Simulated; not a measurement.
BeTe:
```cif
data_Be4Te4
_chemical_formula_sum 'Be4 Te4'
_space_group_name_H-M_alt 'F-43m'
_space_group_IT_number 216
_space_group_name_Hall 'F -4 2 3'
_cell_length_a 5.55444
_cell_length_b 5.55444
_cell_length_c 5.55444
_cell_angle_alpha 90.000
_cell_angle_beta 90.000
_cell_angle_gamma 90.000
loop_
_atom_site_label
_atom_site_type_symbol
_atom_site_symmetry_multiplicity
_atom_site_Wyckoff_symbol
_atom_site_fract_x
_atom_site_fract_y
_atom_site_fract_z
_atom_site_occupancy
Be1 Be 4 a 0.00000 0.00000 0.00000 1
Te1 Te 4 d 0.75000 0.75000 0.75000 1
```
(The calculation used a cell of 2 atoms; values per cell refer to that cell.)

Relaxed with LDA.

Decompose the optical modes at the zone centre into irreducible representations, and say which are infrared and Raman allowed.

Point group -43m: Γ_opt = T2. Infrared: T2. Raman: T2.

Assign frequencies (DFPT, the unnamed program at the LDA level (PAW); without the LO–TO term).

T2 481 cm⁻¹.

Symmetry was held in the LDA relaxation. Spin–orbit coupling is left out wherever it is not named.

Potentials: the earlier of the program's two PAW sets. The files were generated under PBE; for other functionals the program regenerates the frozen cores, and for LDA and PBEsol the local potential too.
